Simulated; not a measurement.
Simulated powder pattern, Cu Kα, λ = 1.54184 Å (kinematic, ideal powder, no thermal factors, no anomalous dispersion; the 30 strongest lines at most, above 1 %, up to 2θ = 90°):

| 2θ (°) | I/Imax (%) |
|---|---|
| 38.35 | 100 |
| 55.36 | 18 |
| 69.35 | 37 |
| 82.14 | 12 |

The pattern belongs to a structure relaxed with PBE in a plane-wave PAW code.

Question: Which compound is it?
A. GeS, Pnma (Ge on 4c, S on 4c)
B. La, dhcp (α-La type)
C. Ta, bcc (W type)
D. Ba, bcc (W type)

Answer: C, Ta, bcc (W type)

Question: Give the lattice parameters.

Answer: a = 3.319 Å.

Space group Im-3m (bcc (W type)). The cell was relaxed with PBE under the symmetry of its start. The run is not spin-polarised. Spin–orbit coupling is left out wherever it is not named.

Potentials: the earlier of the program's two PAW sets.
